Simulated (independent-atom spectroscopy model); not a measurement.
X-ray reflectivity of CaF₂ / Si

Simulated: specular X-ray reflectivity by Parratt recursion with Névot-Croce roughness and Henke factors; no beam divergence or background; θ is the grazing angle of incidence, not 2θ. Photon energy 17479.3 eV; layers from the top.

```
layer  density (g/cm³)  thickness (nm)  roughness of its top (nm)
 CaF₂             3.04            4.91                       0.96
   Si             2.33       substrate                       0.47
```

```
θ (°)  log₁₀ R
  0.1    -0.02
 0.15    -1.36
  0.2    -1.94
 0.25    -2.45
  0.3    -2.97
 0.35    -3.56
  0.4    -4.24
 0.45    -4.73
  0.5    -4.76
 0.55    -4.80
  0.6    -4.96
 0.65    -5.24
  0.7    -5.65
 0.75    -6.21
  0.8    -6.89
 0.85    -7.09
  0.9    -6.95
 0.95    -6.95
    1    -7.07
 1.05    -7.27
  1.1    -7.50
 1.15    -7.73
  1.2    -7.93
 1.25    -8.11
  1.3    -8.29
 1.35    -8.46
  1.4    -8.65
 1.45    -8.84
```

The reflectivity stays below one half from 0.15° on. Away from its ends the grid shows 1 minimum deeper than 0.02 in log₁₀ R, and log₁₀ R is -8.8 at 1.45°.
